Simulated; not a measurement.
Given:

Li₂S:
```yaml
crystal:
  lattice:
    - [0.00000, 2.78365, 2.78365]
    - [2.78365, 0.00000, 2.78365]
    - [2.78365, 2.78365, 0.00000]
  atoms:
    - { symbol: Li, position: [0.25000, 0.25000, 0.25000] }
    - { symbol: Li, position: [0.75000, 0.75000, 0.75000] }
    - { symbol: S, position: [0.00000, 0.00000, 0.00000] }
```

This is the LDA-relaxed structure.

### Question
All from LDA in a plane-wave PAW code, unless another level is named. Give the hole effective mass, band 2 of 3 at the edge.

### Answer
0.85 along [100], 0.85 along [110], 2.0 along [111] (mₑ).

### Question
What about the hole effective mass, band 3 of 3 at the edge?

### Answer
0.47 along [100], 0.32 along [110], 0.29 along [111] (mₑ).

### Question
Predict the smallest direct gap on the standard path.

### Answer
4.42 eV.

### Question
And the weight of the valence-edge state by species (Voronoi cells)?

### Answer
S 81 %, Li 19 %.

Space group Fm-3m (anti-fluorite). The LDA relaxation kept the symmetry of its start.

Potentials: the later of the program's two PAW sets.
